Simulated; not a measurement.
One crystal and one scan (energy against volume) at two levels, PBE (plane waves to 420 eV, PAW, scalar-relativistic) and r2SCAN (plane waves to 500 eV, PAW, scalar-relativistic), each from its own relaxed cell and on its own mesh. The cell shown is that of PBE.

Cu3Au (Cu3Au type)

```
CELL_PARAMETERS angstrom
      3.78050     0.00000     0.00000
      0.00000     3.78050     0.00000
      0.00000     0.00000     3.78050
ATOMIC_POSITIONS crystal
  Cu 0.00000 0.50000 0.50000
  Cu 0.50000 0.50000 0.00000
  Cu 0.50000 0.00000 0.50000
  Au 0.00000 0.00000 0.00000
```

This relaxed cell (volume V₀) is scaled evenly in all directions, its shape held. Symmetry pins the atoms to their sites.

Energies are smeared free energies. Cu3Au is run without spin polarisation. Cu3Au was relaxed with its symmetry unable to fall. Spin-orbit coupling is left out, though Au is heavy. Percentages come from the unrounded values. Both scans cover V/V₀ from 0.840 to 1.160.

| quantity | PBE | r2SCAN | PBE − r2SCAN |
|---|---|---|---|
| Lattice constant a (Å) | 3.781 | 3.735 | +0.046 (+1.2 %) |
| Pressure at the smallest volume (GPa) | 39.0 | 44.1 | -5.1 (-12 %) |
| Energy cost of the largest compression (meV/atom) | 220 | 240 | -20 (-8 %) |
| Energy cost of the largest expansion (meV/atom) | 112 | 122 | -10 (-8 %) |
| Bulk modulus B₀ (third-order Birch-Murnaghan fit) (GPa) | 141.6 | 160.2 | -18.6 (-12 %) |
| Pressure derivative B₀′ (fit) | 5.3 | 5.2 | +0.1 (+0 %) |
| Pressure for 5 % compression (fit) (GPa) | 8.3 | 9.4 | -1.1 (-12 %) |

PBE gives the higher value for: lattice constant a. PBE gives the lower value for: pressure at the smallest volume; energy cost of the largest compression; energy cost of the largest expansion; bulk modulus B₀; pressure for 5 % compression. They agree on: pressure derivative B₀′ (within 1.5 %). Neither level is exact: the differences show how much the result hangs on the functional.

ΔE (meV/atom), each from the relaxed starting cell of its own level:

```csv
V/V₀,PBE,r2SCAN
0.840,220,240
0.867,143,156
0.893,86,94
0.920,46,50
0.947,19,21
0.973,5,5
1.000,0,0
1.027,4,4
1.053,15,17
1.080,33,36
1.107,55,60
1.133,82,89
1.160,112,122
```

(Under strain, the slope of the energy per volume gives the stress and its curvature an elastic modulus.)
